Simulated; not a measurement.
# A trial form of BaH2

All numbers below come from an electronic-structure code, DFT PBE, scalar-relativistic, plane waves, PAW. Cutoff 420 eV, Gaussian smearing, Γ-centred meshes. Cell and atoms relax first on a coarse mesh and then on a converged one. In between, the cell is made exact in the group found at 0.06 Å. The steps can't lower the symmetry of their start. No spin polarisation.

Recipe of this trial structure of BaH2: random cell by space group and Wyckoff sites (Cmmm, No. 65). The dimensions are guesses.

Space group Cmmm (No. 65). a = 5.767 Å, b = 5.826 Å, c = 3.952 Å, α = 90.00°, β = 90.00°, γ = 90.00°
```json
{"atom": "Ba", "site": "2a", "symmetry": "mmm", "x": "0.0000", "y": "0.0000", "z": "0.0000"}
{"atom": "H", "site": "4i", "symmetry": "m2m", "x": "0.5000", "y": "0.8506", "z": "0.0000"}
```

Energies over the elements count from the elements' standard structures at the same level (H₂ as a molecule), with no fitted energy shifts.

Question: Where does the relaxation end?

Answer: The symmetry goes from Cmmm (No. 65) to P6/mmm (No. 191). The volume per atom grows by 72.2 %, from 22.1 to 38.1 Å³. The shortest distance goes from 1.74 Å (H–H) to 2.62 Å (Ba–H and H–H). The energy falls by about 0.82 eV/atom (the start's value is from the coarse mesh). The end is written in a standard setting, so origin, axes and order of atoms can differ from the start's. Conventional cell: a = 4.545 Å, c = 6.391 Å. Around Ba lie 6 H at 2.62 Å; around H lie 3 Ba at 2.62 Å and 3 H at 2.62 Å.

```cif
data_structure
_symmetry_space_group_name_H-M 'P6/mmm'
_symmetry_Int_Tables_number 191
_cell_length_a 4.5453
_cell_length_b 4.5453
_cell_length_c 6.3909
_cell_angle_alpha 90.000
_cell_angle_beta 90.000
_cell_angle_gamma 120.000
_cell_volume 114.35
loop_
_atom_site_label
_atom_site_type_symbol
_atom_site_symmetry_multiplicity
_atom_site_Wyckoff_symbol
_atom_site_fract_x
_atom_site_fract_y
_atom_site_fract_z
_atom_site_occupancy
Ba1 Ba 1 a 0.00000 0.00000 0.00000 1
H1 H 2 c 0.33333 0.66667 0.00000 1
```

Question: How does it come out in energy, and is it a metal?

Answer: The energy over the elements is −0.156 eV/atom. The gap on the 12×12×6 mesh of the 3-atom cell is 0.22 eV.

Whether it is stable depends on the other phases of the system, which aren't compared here.

The last run used Gaussian smearing of 0.01 eV. No dispersion correction is applied, so the spacing and binding between layers, chains or molecules are poorly described. Kohn–Sham gaps at this level usually fall short of measured ones. With hydrogen, zero-point motion can shift formation energies by some tens of meV/atom. Small gaps are read on the mesh alone, and bands can cross between its points. A later test with randomly moved atoms led to a structure 326 meV/atom lower, so this end is a saddle point or a shallow minimum.

Wall time of the runs with 3 atoms in the input, where recorded: PBE single point, 1.1 s; PBE cell relaxation (3 runs), 13 to 43 s each. They ran on one thread of Arm Neoverse V2. Launch command: `dft run input.yaml --threads 1 --pin off --max-ram 2048MiB --backend cpu --events-out ev --progress --plain --runs-dir out`. This isn't a like-for-like benchmark. The hosts were shared, and the program was a development build.
